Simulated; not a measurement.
## SnTe: computed property card

SnTe:
```cif
data_SnTe
_chemical_formula_sum 'Sn1 Te1'
_space_group_name_H-M_alt 'P 1'
_space_group_IT_number 1
_cell_length_a 4.26455
_cell_length_b 4.26455
_cell_length_c 4.17691
_cell_angle_alpha 90.000
_cell_angle_beta 90.000
_cell_angle_gamma 120.000
loop_
_space_group_symop_operation_xyz
  'x, y, z'
loop_
_atom_site_label
_atom_site_type_symbol
_atom_site_fract_x
_atom_site_fract_y
_atom_site_fract_z
_atom_site_occupancy
Sn1 Sn 0.00000 0.00000 0.00000 1
Te1 Te 0.66667 0.33333 0.50000 1
```

Space group P-6m2 (No. 187); conventional cell a = b = 4.265 Å, c = 4.177 Å, α = β = 90.00°, γ = 120.00°.

Method: DFT-PBE with PAW potentials. Structure relaxed to zero pressure with the same functional. Other levels are named where they apply.

Cell and energy:

- Volume per atom: 32.89 Å³
- Density: 6.22 g/cm³
- Formation energy from the elements (no fitted shifts): -0.16 eV/atom

Electronic structure:

* **Electronic character**: metallic (no gap)
* **Density of states at the Fermi level**: 0.33 states/eV per atom (mean over ±0.08 eV)

Mechanics:

Bulk modulus (Birch–Murnaghan fit): 32.3 GPa
Pressure derivative B′: 5.1

A made-up cell: these elements were put on the sites of a structure type; neither database checked (COD, Materials Project) lists it. It is not the phase usual at ambient conditions (space group No. 225). The cell was relaxed with PBE under the symmetry of its start; whether a distortion lowers the energy is not shown. The references are the lowest solids computed at this level, not always the standard phases. Scalar-relativistic: spin–orbit coupling is off unless named, which matters more the heavier the elements.

Potentials: the later of the program's two PAW sets.
